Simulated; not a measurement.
A starting guess for VN:

```
CELL_PARAMETERS angstrom
      0.00000     2.11115     2.11115
      2.11115     0.00000     2.11115
      2.11115     2.11115     0.00000
ATOMIC_POSITIONS crystal
  N  0.00000 0.00000 0.00000
  V  0.50000 0.50000 0.50000
```
Starting moments (μB, in the order of the atoms N V): 0.0 2.0.

Q: What pressure does the unnamed program at the PBEsol level (PAW) find here?

A: -29.5 GPa.

Q: Cell and atoms are relaxed under the start's symmetry. What changes?

A: The volume shrinks by 10.3 % and the energy changes by -98 meV/atom; space group Fm-3m. Structure at the end of this first relaxation, on a coarse k-mesh:
```
CELL_PARAMETERS angstrom
      0.00000     2.03616     2.03616
      2.03616     0.00000     2.03616
      2.03616     2.03616     0.00000
ATOMIC_POSITIONS crystal
  N  0.00000 0.00000 0.00000
  V  0.50000 0.50000 0.50000
```

The PBEsol relaxation kept the symmetry of its start. The workflow began spin-polarised and lost its moments.

Potentials: the later of the program's two PAW sets.
